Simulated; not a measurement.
A run. Input:

Input:
```yaml
crystal:
  lattice:
    - [3.1820858645, 0.0, 0.0]
    - [-1.5910429322, 2.7557671956, 0.0]
    - [0.0, 0.0, 3.105558]
  atoms:
    - { symbol: Y, position: [0.0, 0.0, 0.0] }
    - { symbol: N, position: [0.6666666667, 0.3333333333, 0.5] }
kpoints:
  mp_grid: { grid: [9, 9, 8] }
hamiltonian:
  xc: r2scan
  pseudopotentials: { kind: paw }
scf:
  occupations: { method: gaussian, width: 0.05 }
relax:
  f_tol: 0.02
  max_steps: 150
  cell: {}
output: { eigenvalues: true }
```

Output (shortened):

```
Pseudopotential: Y, paw, valence charge 11
Pseudopotential: N, paw, valence charge 5
Functional definition: r2SCAN
Crystal: 2 atoms, lattice volume = 27.233 Å³
Basis set: ecut = 500 eV, 677 PW (Γ), exchange–correlation on 96×96×96 points (64 copies of the dense FFT grid, shifted against one another)
Bands: 12, of which v1, the nominal top of the filled ones, is band 8 counted from 1 (7 counted from 0)
Symmetry: 12 space group operations
Space group: P-6m2 (ITA 187), of the structure as read, at distance tolerance 3.0e-5 Å
k-points: 60 of 648 (time reversal used)
SCF iter   1: F=—  HF=-4247.226071 eV  |F-HF|=—  |Δ(HF+E_count)|=         —  Δρ=1.72e-2  dr2=1.17e-1  dr2_τ=1.19e-1  ethr=1.77e-3  ⟨swp⟩=5.6  Hψ=3823  notcnv=0
preconditioner: auto → none
SCF iter   2: F=—  HF=-4247.303314 eV  |F-HF|=—  |Δ(HF+E_count)|=   7.72e-2  Δρ=1.49e-2  dr2=4.97e-2  dr2_τ=1.23e-2  ethr=7.31e-4  ⟨swp⟩=2.0  Hψ=1680  notcnv=0
SCF iter   3: F=—  HF=-4247.293022 eV  |F-HF|=—  |Δ(HF+E_count)|=   1.03e-2  Δρ=4.41e-3  dr2=3.27e-3  dr2_τ=1.94e-4  ethr=3.10e-4  ⟨swp⟩=2.0  Hψ=1172  notcnv=0
SCF iter   4: F=—  HF=-4247.293021 eV  |F-HF|=—  |Δ(HF+E_count)|=   1.68e-6  Δρ=1.46e-3  dr2=7.05e-4  dr2_τ=5.65e-5  ethr=2.05e-5  ⟨swp⟩=2.0  Hψ=1036  notcnv=0
SCF iter   5: F=—  HF=-4247.292902 eV  |F-HF|=—  |Δ(HF+E_count)|=   1.18e-4  Δρ=5.80e-4  dr2=1.17e-4  dr2_τ=2.73e-6  ethr=4.40e-6  ⟨swp⟩=2.0  Hψ=814  notcnv=0
SCF iter   6: F=—  HF=-4247.292882 eV  |F-HF|=—  |Δ(HF+E_count)|=   2.08e-5  Δρ=2.33e-5  dr2=5.50e-8  dr2_τ=9.50e-8  ethr=6.25e-10  ⟨swp⟩=5.6  Hψ=4259  notcnv=0
SCF iter   7: F=-4247.292882 eV  HF=-4247.292882 eV  |F-HF|=9.04e-10  |Δ(HF+E_count)|=   4.88e-8  Δρ=3.19e-6  dr2=2.20e-9  dr2_τ=7.00e-10  ethr=3.44e-10  ⟨swp⟩=2.1  Hψ=2558  notcnv=0
SCF 1 converged in 7 iterations: F = -4247.292882 eV  dr2 = 2.20e-9
relax step   1: F+E_penalty+E_count = -4247.29288167 eV  Δ(F+E_penalty+E_count) = +0.000e0 eV  max|allowed force component| = 1.850e-17 eV/Å  Δτ_max = 0.0000 Å  P = +11.876 GPa  Ω = 27.233 Å³  (7 SCF iters, dr2 threshold 1.00e-7 eV, accepted)
Crystal: 2 atoms, lattice volume = 28.964 Å³
Basis set: ecut = 500 eV, 719 PW (Γ), exchange–correlation on 96×96×96 points (64 copies of the dense FFT grid, shifted against one another)
iter 1 solved again at ethr=5.62e-5 eV; its pass at ethr=3.10e-3 eV (dr2=8.99e-3 eV) is discarded
SCF iter   1: F=—  HF=-4247.404532 eV  |F-HF|=—  |Δ(HF+E_count)|=         —  Δρ=7.40e-3  dr2=9.32e-3  dr2_τ=8.06e-2  ethr=5.62e-5  ⟨swp⟩=1.1  Hψ=5833  notcnv=0
preconditioner: auto → none
SCF iter   2: F=—  HF=-4247.493593 eV  |F-HF|=—  |Δ(HF+E_count)|=   8.91e-2  Δρ=3.71e-3  dr2=2.28e-3  dr2_τ=5.73e-4  ethr=5.62e-5  ⟨swp⟩=2.0  Hψ=1440  notcnv=0
SCF iter   3: F=—  HF=-4247.493665 eV  |F-HF|=—  |Δ(HF+E_count)|=   7.20e-5  Δρ=2.10e-3  dr2=8.61e-4  dr2_τ=1.27e-4  ethr=1.43e-5  ⟨swp⟩=2.1  Hψ=953  notcnv=0
SCF iter   4: F=—  HF=-4247.493763 eV  |F-HF|=—  |Δ(HF+E_count)|=   9.80e-5  Δρ=6.07e-4  dr2=8.55e-5  dr2_τ=1.32e-5  ethr=5.38e-6  ⟨swp⟩=2.0  Hψ=959  notcnv=0
SCF iter   5: F=—  HF=-4247.493755 eV  |F-HF|=—  |Δ(HF+E_count)|=   7.95e-6  Δρ=2.13e-4  dr2=5.82e-6  dr2_τ=5.33e-7  ethr=5.34e-7  ⟨swp⟩=2.0  Hψ=885  notcnv=0
SCF iter   6: F=-4247.493757 eV  HF=-4247.493757 eV  |F-HF|=1.46e-8  |Δ(HF+E_count)|=   1.43e-6  Δρ=1.33e-5  dr2=1.43e-8  dr2_τ=1.18e-8  ethr=1.25e-9  ⟨swp⟩=3.0  Hψ=3036  notcnv=0
SCF 2 converged in 6 iterations: F = -4247.493757 eV  dr2 = 1.43e-8
relax step   2: F+E_penalty+E_count = -4247.49375677 eV  Δ(F+E_penalty+E_count) = -2.009e-1 eV  max|allowed force component| = 5.551e-17 eV/Å  Δτ_max = 0.0000 Å  P = +2.816 GPa  Ω = 28.964 Å³  energy of the carried Pulay correction = -7.149e-4 eV  (6 SCF …
Crystal: 2 atoms, lattice volume = 29.147 Å³
Basis set: ecut = 500 eV, 743 PW (Γ), exchange–correlation on 96×96×96 points (64 copies of the dense FFT grid, shifted against one another)
iter 1 solved again at ethr=2.44e-6 eV; its pass at ethr=3.10e-3 eV (dr2=3.91e-4 eV) is discarded
SCF iter   1: F=—  HF=-4247.500340 eV  |F-HF|=—  |Δ(HF+E_count)|=         —  Δρ=1.18e-3  dr2=3.98e-4  dr2_τ=1.13e-3  ethr=2.44e-6  ⟨swp⟩=1.7  Hψ=5196  notcnv=0
preconditioner: auto → none
SCF iter   2: F=—  HF=-4247.501473 eV  |F-HF|=—  |Δ(HF+E_count)|=   1.13e-3  Δρ=7.19e-4  dr2=1.39e-4  dr2_τ=3.35e-5  ethr=2.44e-6  ⟨swp⟩=2.1  Hψ=1160  notcnv=0
SCF iter   3: F=—  HF=-4247.501447 eV  |F-HF|=—  |Δ(HF+E_count)|=   2.62e-5  Δρ=2.96e-4  dr2=1.51e-5  dr2_τ=1.91e-6  ethr=8.70e-7  ⟨swp⟩=2.0  Hψ=928  notcnv=0
SCF iter   4: F=—  HF=-4247.501448 eV  |F-HF|=—  |Δ(HF+E_count)|=   1.16e-6  Δρ=8.43e-5  dr2=7.53e-7  dr2_τ=1.24e-7  ethr=9.46e-8  ⟨swp⟩=2.0  Hψ=941  notcnv=0
SCF iter   5: F=-4247.501449 eV  HF=-4247.501449 eV  |F-HF|=3.07e-8  |Δ(HF+E_count)|=   5.06e-7  Δρ=2.58e-5  dr2=7.01e-8  dr2_τ=8.92e-9  ethr=1.25e-9  ⟨swp⟩=5.0  Hψ=3349  notcnv=0
SCF 3 converged in 5 iterations: F = -4247.501449 eV  dr2 = 7.01e-8
relax step   3: F+E_penalty+E_count = -4247.50144887 eV  Δ(F+E_penalty+E_count) = -7.692e-3 eV  max|allowed force component| = 8.327e-17 eV/Å  Δτ_max = 0.0000 Å  P = +1.583 GPa  Ω = 29.147 Å³  energy of the carried Pulay correction = -8.029e-4 eV  (5 SCF …
Crystal: 2 atoms, lattice volume = 29.497 Å³
iter 1 solved again at ethr=5.43e-6 eV; its pass at ethr=3.10e-3 eV (dr2=8.69e-4 eV) is discarded
SCF iter   1: F=—  HF=-4247.500814 eV  |F-HF|=—  |Δ(HF+E_count)|=         —  Δρ=1.45e-3  dr2=7.68e-4  dr2_τ=1.65e-3  ethr=5.43e-6  ⟨swp⟩=3.0  Hψ=5153  notcnv=0
preconditioner: auto → none
SCF iter   2: F=—  HF=-4247.502975 eV  |F-HF|=—  |Δ(HF+E_count)|=   2.16e-3  Δρ=1.00e-3  dr2=3.13e-4  dr2_τ=7.59e-5  ethr=4.80e-6  ⟨swp⟩=2.2  Hψ=1265  notcnv=0
SCF iter   3: F=—  HF=-4247.502911 eV  |F-HF|=—  |Δ(HF+E_count)|=   6.41e-5  Δρ=2.69e-4  dr2=2.19e-5  dr2_τ=1.71e-6  ethr=1.96e-6  ⟨swp⟩=2.0  Hψ=919  notcnv=0
SCF iter   4: F=—  HF=-4247.502912 eV  |F-HF|=—  |Δ(HF+E_count)|=   1.32e-6  Δρ=1.05e-4  dr2=2.83e-6  dr2_τ=3.35e-7  ethr=1.37e-7  ⟨swp⟩=2.0  Hψ=960  notcnv=0
SCF iter   5: F=—  HF=-4247.502912 eV  |F-HF|=—  |Δ(HF+E_count)|=   2.07e-7  Δρ=3.65e-5  dr2=3.18e-7  dr2_τ=1.24e-8  ethr=1.77e-8  ⟨swp⟩=2.2  Hψ=875  notcnv=0
SCF iter   6: F=-4247.502912 eV  HF=-4247.502912 eV  |F-HF|=6.58e-9  |Δ(HF+E_count)|=   1.91e-9  Δρ=6.99e-6  dr2=1.37e-8  dr2_τ=6.65e-10  ethr=1.25e-9  ⟨swp⟩=4.2  Hψ=2280  notcnv=0
SCF 4 converged in 6 iterations: F = -4247.502912 eV  dr2 = 1.37e-8
relax step   4: F+E_penalty+E_count = -4247.50291224 eV  Δ(F+E_penalty+E_count) = -1.463e-3 eV  max|allowed force component| = 5.551e-17 eV/Å  Δτ_max = 0.0000 Å  P = -0.316 GPa  Ω = 29.497 Å³  energy of the carried Pulay correction = -9.559e-4 eV  (6 SCF …
Crystal: 2 atoms, lattice volume = 29.435 Å³
iter 1 solved again at ethr=1.44e-7 eV; its pass at ethr=3.10e-3 eV (dr2=2.31e-5 eV) is discarded
SCF iter   1: F=—  HF=-4247.502939 eV  |F-HF|=—  |Δ(HF+E_count)|=         —  Δρ=2.39e-4  dr2=2.01e-5  dr2_τ=5.12e-5  ethr=1.44e-7  ⟨swp⟩=2.6  Hψ=5074  notcnv=0
preconditioner: auto → none
SCF iter   2: F=—  HF=-4247.503010 eV  |F-HF|=—  |Δ(HF+E_count)|=   7.06e-5  Δρ=1.65e-4  dr2=8.22e-6  dr2_τ=2.01e-6  ethr=1.26e-7  ⟨swp⟩=2.0  Hψ=1188  notcnv=0
SCF iter   3: F=—  HF=-4247.503008 eV  |F-HF|=—  |Δ(HF+E_count)|=   1.62e-6  Δρ=4.80e-5  dr2=6.42e-7  dr2_τ=4.97e-8  ethr=5.14e-8  ⟨swp⟩=2.0  Hψ=918  notcnv=0
SCF iter   4: F=-4247.503008 eV  HF=-4247.503008 eV  |F-HF|=6.81e-8  |Δ(HF+E_count)|=   5.91e-8  Δρ=1.95e-5  dr2=1.08e-7  dr2_τ=1.21e-8  ethr=1.25e-9  ⟨swp⟩=5.1  Hψ=3338  notcnv=0
SCF 5 converged in 4 iterations: F = -4247.503008 eV  dr2 = 1.08e-7
relax step   5: F+E_penalty+E_count = -4247.50300820 eV  Δ(F+E_penalty+E_count) = -9.596e-5 eV  max|allowed force component| = 3.701e-17 eV/Å  Δτ_max = 0.0000 Å  P = -0.003 GPa  Ω = 29.435 Å³  energy of the carried Pulay correction = -9.294e-4 eV  (4 SCF …
Crystal: 2 atoms, lattice volume = 29.435 Å³
Basis set: ecut = 500 eV, 743 PW (Γ), exchange–correlation on 100×100×96 points (64 copies of the dense FFT grid, shifted against one another)
iter 1 solved again at ethr=7.42e-8 eV; its pass at ethr=3.10e-3 eV (dr2=1.19e-5 eV) is discarded
SCF iter   1: F=—  HF=-4247.504131 eV  |F-HF|=—  |Δ(HF+E_count)|=         —  Δρ=2.45e-4  dr2=1.78e-6  dr2_τ=1.13e-5  ethr=7.42e-8  ⟨swp⟩=3.1  Hψ=5963  notcnv=0
preconditioner: auto → none
SCF iter   2: F=—  HF=-4247.504137 eV  |F-HF|=—  |Δ(HF+E_count)|=   6.65e-6  Δρ=1.23e-4  dr2=5.01e-7  dr2_τ=7.63e-7  ethr=1.11e-8  ⟨swp⟩=2.2  Hψ=1003  notcnv=0
SCF iter   3: F=—  HF=-4247.504140 eV  |F-HF|=—  |Δ(HF+E_count)|=   2.29e-6  Δρ=5.26e-5  dr2=8.07e-7  dr2_τ=1.17e-7  ethr=3.13e-9  ⟨swp⟩=2.3  Hψ=1131  notcnv=0
SCF iter   4: F=—  HF=-4247.504140 eV  |F-HF|=—  |Δ(HF+E_count)|=   9.05e-8  Δρ=4.75e-6  dr2=1.09e-9  dr2_τ=9.30e-10  ethr=3.13e-9  ⟨swp⟩=2.0  Hψ=945  notcnv=0
SCF iter   5: F=—  HF=-4247.504140 eV  |F-HF|=—  |Δ(HF+E_count)|=   3.60e-9  Δρ=1.11e-6  dr2=9.46e-11  dr2_τ=4.79e-11  ethr=6.80e-12  ⟨swp⟩=2.0  Hψ=1200  notcnv=0
SCF iter   6: F=-4247.504140 eV  HF=-4247.504140 eV  |F-HF|=3.64e-12  |Δ(HF+E_count)|=  8.46e-11  Δρ=1.28e-7  dr2=4.43e-12  dr2_τ=1.50e-12  ethr=1.00e-12  ⟨swp⟩=5.3  Hψ=2834  notcnv=0
SCF 6 converged in 6 iterations: F = -4247.504140 eV  dr2 = 4.43e-12
relax step   6: F+E_penalty+E_count = -4247.50413957 eV  Δ(F+E_penalty+E_count) = -1.131e-3 eV  max|allowed force component| = 3.238e-17 eV/Å  Δτ_max = 0.0000 Å  P = +0.015 GPa  Ω = 29.435 Å³  stress off target by 2.84e-2 GPa  SCF on the basis re-selected at …
basis re-selected at this cell: Δ(F+E_penalty+E_count) = -1.131e-3 eV, ΔP = +0.018 GPa vs the last step
the relaxation is at rest under the 12 symmetry operations that the run kept from its start: a minimum is not shown …
SCF converged after 6 iterations
Free energy (F): -4247.504140 eV
Harris-Foulkes:  -4247.504140 eV  (|F-HF|=3.64e-12)
Internal energy: -4247.504139 eV  (E = F + TS)
E sigma→0 (E₀):  -4247.504139 eV
Entropy (-TS):   -0.000001 eV ( 0.000 meV/atom)
Fermi energy:    12.564530 eV
--- Per-component energies (eV) ---
  E_band       = -62.780004
  E_kinetic    = 437.878472
  E_local      = -620.451046  (includes V_loc(G=0)·N_el)
  E_nonlocal   = 94.203258
  E_hartree    = 193.567601
  E_xc         = -230.241761
  E_vxc        = -310.132126  (∫ρ·V_xc dr)
  E_paw        = -2969.968469  (= ΣΔE_a)
  E_vpaw       = -68.495017  (= ΣTr[D̂ρ^β])
  E_aug_tail   = 0.000022  (compensation charges beyond the density's cutoff)
  E_vtau       = 17.081246  (kinetic-family band-sum trace: ∫τ·v_τ [+ j·A + Jᵃ·Aᵃ] dr)
  E_ewald      = -1152.308698
  E_core_change = -0.183518  (= ΣΔE_core)
  E_smearing   = -0.000001  (= −TS)
  E_closure    = 0.000000  (closes the sum)
  Σ components = -4247.504140   (vs F -4247.504140, Δ=0.00e0)
  [band-id]    e_kinetic+e_local+e_nonlocal+2·e_hartree+e_vxc+e_vpaw+e_augmentation_tail+e_vtau = -62.779988   (vs E_band -62.780004, Δ=1.55e-5)
--- Forces (eV/Å), atoms counted from 1 ---
  atom   1  Y      0.00000000     0.00000000     0.00000000
  atom   2  N      0.00000000     0.00000000     0.00000000
  max |Σ_I F_I| component: 3.70e-17 eV/Å
--- Stress (GPa, compression-positive) ---
        0.028439       0.000000       0.000000
        0.000000       0.028439       0.000000
        0.000000       0.000000      -0.012856
  P = ⅓ Tr σ = 0.0147 GPa (0.147 kbar)
--- Band table (eV; the first three rows and the last of 60) ---
  k-point 0: bands = ["-30.8073", "-9.7869", "-9.7869", "-9.5420", "-1.7427", "10.6379", "10.6379", "12.4566", "12.6725", "16.0253", "18.6452", "18.6452"]
  k-point 1: bands = ["-30.7843", "-9.8019", "-9.7653", "-9.7653", "-1.4768", "10.7341", "10.7341", "11.1384", "13.9412", "16.5103", "17.6552", "17.6552"]
  k-point 2: bands = ["-30.7284", "-10.3744", "-9.7129", "-9.7129", "-0.8527", "9.6024", "10.9619", "10.9619", "15.6628", "16.4924", "16.4924", "17.7101"]
  k-point 59: bands = ["-30.5277", "-10.6286", "-10.2726", "-10.1908", "-0.8869", "8.0561", "9.4890", "11.6852", "15.4799", "18.5269", "20.2386", "21.1457"]
--- Relaxed structure (5 steps of the walk, 5 accepted, 1 SCFs on fresh bases) ---
  F+E_penalty+E_count = -4247.50413957 eV   max|allowed force component| = 3.238e-17 eV/Å   (the final SCF, on the basis selected at the relaxed cell)
  cell:  # Å, volume = 29.4347 Å³
    - [3.342404586844269, -3.032181375726468e-11, 0.0]
    - [-1.6712022933958748, 2.8946072819479287, 0.0]
    - [0.0, 0.0, 3.0423650107625084]
  atoms:
    - { symbol: Y, position: [-3.7007434155248955e-17, 0.0, 1.4836824602749686e-67] }
    - { symbol: N, position: [0.6666666666666667, 0.33333333333333337, 0.5] }
```

Cost: very roughly 22 core-seconds on shared cores.

The cell is a constructed one: a structure type filled with these elements; the Crystallography Open Database copy checked does not list it. COD files the formula under space group No. 225, so this cell is another polymorph or a model. Its standing as an ambient phase is unchecked. The r²SCAN relaxation kept the symmetry of its start; whether a distortion lowers the energy is not shown. The run is not spin-polarised. Spin–orbit coupling is left out wherever it is not named.

Potentials: the later of the program's two PAW sets.

The program is a plane-wave DFT code.
